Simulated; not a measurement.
Ti$_{3}$AlC:
```xyz
5
Lattice="4.1786 0.0000 0.0000 0.0000 4.1786 0.0000 0.0000 0.0000 4.1786" Properties=species:S:1:pos:R:3 pbc="T T T"
Ti     2.0893     2.0893     0.0000
Ti     0.0000     2.0893     2.0893
Ti     2.0893     0.0000     2.0893
Al     0.0000     0.0000     0.0000
C      2.0893     2.0893     2.0893
```

Relaxed with PBE.

### Question
Map the electron localisation function on the plane through (0.000, 0.500, 0.500) spanned by u = [1, 0, 0] and v = [0, 1, 1] in lattice vectors, from the unnamed program at the PBE level (PAW).

### Answer
x is the fraction of u, y of v (the angle between them is 90°; rows are the nearest grid lines); atoms in the plane: Ti at (0.00, 0.00), Al at (0.00, 0.50), C at (0.50, 0.00).
```
y \ x   0.000  0.0952  0.190  0.286  0.381  0.476  0.524  0.619  0.714  0.810  0.905   1.00
------  -----  ------  -----  -----  -----  -----  -----  -----  -----  -----  -----  -----
1.00    0.007   0.493  0.315  0.498  0.677  0.035  0.035  0.677  0.498  0.315  0.493  0.007
0.933   0.497   0.644  0.212  0.516  0.780  0.543  0.543  0.780  0.516  0.212  0.644  0.497
0.833   0.143   0.109  0.189  0.495  0.649  0.682  0.682  0.649  0.495  0.189  0.109  0.143
0.767   0.291   0.346  0.448  0.463  0.377  0.316  0.316  0.377  0.463  0.448  0.346  0.291
0.700   0.642   0.649  0.630  0.503  0.308  0.204  0.204  0.308  0.503  0.630  0.649  0.642
0.600   0.099   0.296  0.647  0.651  0.522  0.424  0.424  0.522  0.651  0.647  0.296  0.099
0.533   0.384   0.024  0.506  0.701  0.643  0.594  0.594  0.643  0.701  0.506  0.024  0.384
0.467   0.384   0.024  0.506  0.701  0.643  0.594  0.594  0.643  0.701  0.506  0.024  0.384
0.400   0.099   0.296  0.647  0.651  0.522  0.424  0.424  0.522  0.651  0.647  0.296  0.099
0.300   0.642   0.649  0.630  0.503  0.308  0.204  0.204  0.308  0.503  0.630  0.649  0.642
0.233   0.291   0.346  0.448  0.463  0.377  0.316  0.316  0.377  0.463  0.448  0.346  0.291
0.167   0.143   0.109  0.189  0.495  0.649  0.682  0.682  0.649  0.495  0.189  0.109  0.143
0.0667  0.497   0.644  0.212  0.516  0.780  0.543  0.543  0.780  0.516  0.212  0.644  0.497
0.000   0.007   0.493  0.315  0.498  0.677  0.035  0.035  0.677  0.498  0.315  0.493  0.007
```

The density is the valence pseudo-density with augmentation charge, so density and ELF within about 1 Å of a nucleus are not all-electron values.

Space group Pm-3m (anti-perovskite). The first step of the workflow began from a Materials Project structure, measured or hypothetical; the Crystallography Open Database copy checked does not list it. Its standing as an ambient phase is unchecked. Symmetry was held in the PBE relaxation; of distortions, only those at the zone centre were tested. The run is not spin-polarised.

Potentials: the later of the program's two PAW sets.
